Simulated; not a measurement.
HgS in space group P3_221 (No. 154; Hg on 3a, S on 3b) at seven volumes, PBE in a plane-wave PAW code, shape and atoms relaxed at each. One row is withheld.

| V (Å³/atom) | P (GPa) | gap on the k-mesh (eV) |
|---|---|---|
| 25.557 | 1.01 | 1.55 |
| 26.400 | 0.56 | 1.66 |
| 27.242 | ? | ? |
| 28.085 | -0.01 | 1.83 |
| 28.927 | -0.16 | 1.91 |
| 29.770 | -0.33 | 1.96 |
| 30.613 | -0.43 | 2.02 |

**Question.** Fit the shown pressures and predict the withheld one.

**Answer.** P = (3/2)B₀(x^(7/2) − x^(5/2))[1 + (3/4)(B′ − 4)(x − 1)] with x = (V₀/V)^(2/3). Least squares on the six rows gives V₀ = 28.082 Å³/atom, B₀ = 7.2 GPa, B′ = 8.56. At V = 27.242, x = 1.0205 and P = 0.25 GPa. The run itself gave 0.24 GPa.

**Question.** Do the same for the gap.

**Answer.** A parabola in y = ln(V/V₀) gives E_g = 1.83 + (2.5)y + (-5)y² eV; at y = -0.0304 that is 1.75 eV. The run gave 1.75 eV.

The PBE relaxation kept the symmetry of its start. The volume lies over 15 % above that of the usual cell of this phase: another minimum, or an error of the functional. A crystal of weakly bound chains computed without a dispersion correction: the cell and the soft elastic constants depend strongly on that. Scalar-relativistic: spin–orbit coupling is off unless named, which matters more the heavier the elements.

Potentials: the later of the program's two PAW sets.
